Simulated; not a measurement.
With plane-wave PAW PBEsol, AlN in the tetragonal phase (P4_2/mnm; Al on 4g, N on 4f) relaxes to a = 5.294 Å, c = 3.109 Å. Its formation energy from the elements is -1.42 eV/atom, with no fitted shifts.

It is gapped at this level: 3.75 eV (smallest direct gap 3.76 eV). The valence maximum lies on the M–Γ line, 88 % of the way from M and the conduction minimum at Γ. The screened hybrid HSE06 puts the gap at 5.15 eV. The electron mass is 0.32, 0.32, 0.34 mₑ (principal values). The hole mass is 0.46, 1.5, 3.6 mₑ (principal values).

The bulk modulus is 1860 kbar. The relaxed-ion elastic constants in GPa are C11 = 260, C12 = 145, C13 = 128, C33 = 399, C44 = 99.8, C66 = 128. The elastic constants imply a Debye temperature near 831 K. Perturbation theory gives ε∞ = 4.47 (xx = yy), 4.35 (zz). Letting the ions move raises it to ε0 = 8.85 (xx = yy), 7.33 (zz). Born charges are Al +2.55, N -2.55 e. The phonon dispersion is stable (no imaginary branch). Without the LO–TO term the highest mode at Γ lies at 804 cm^-1.

The start of the workflow was typed in or built on a structure type; neither database checked (COD, Materials Project) lists it. It is not the phase usual at ambient conditions (space group No. 186, 216). Symmetry was held in the PBEsol relaxation. The references are the lowest solids computed at this level, not always the standard phases (solids in place of the gases).

Potentials: the later of the program's two PAW sets.
